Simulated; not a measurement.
According to the unnamed program at the PBE level (PAW), MgSe in the wurtzite structure (P6_3mc) relaxes to a = 4.257 Å, c = 6.865 Å. Mg has 4 nearest neighbours from 2.59 Å (tetrahedral); Se has 4 nearest neighbours from 2.59 Å (tetrahedral). Its formation energy from the elements is -1.26 eV/atom, with no fitted shifts.

The Kohn–Sham gap is 2.56 eV (direct). The valence maximum lies at Γ and the conduction minimum at Γ. Electrons at the band edge weigh 0.18, 0.20, 0.20 mₑ (principal values). The hole mass is 0.19, 3.4, 3.4 mₑ (principal values).

An equation-of-state fit gives a bulk modulus of 44.9 GPa.

The cell is a constructed one: a structure type filled with these elements; the Crystallography Open Database copy checked does not list it. COD files the formula under space group No. 225. Whether it is the stable phase at ambient conditions was not checked. The cell was relaxed with PBE under the symmetry of its start; whether a distortion lowers the energy is not shown. The references are the lowest solids computed at this level, not always the standard phases. Spin–orbit coupling is left out wherever it is not named.

Potentials: the later of the program's two PAW sets.
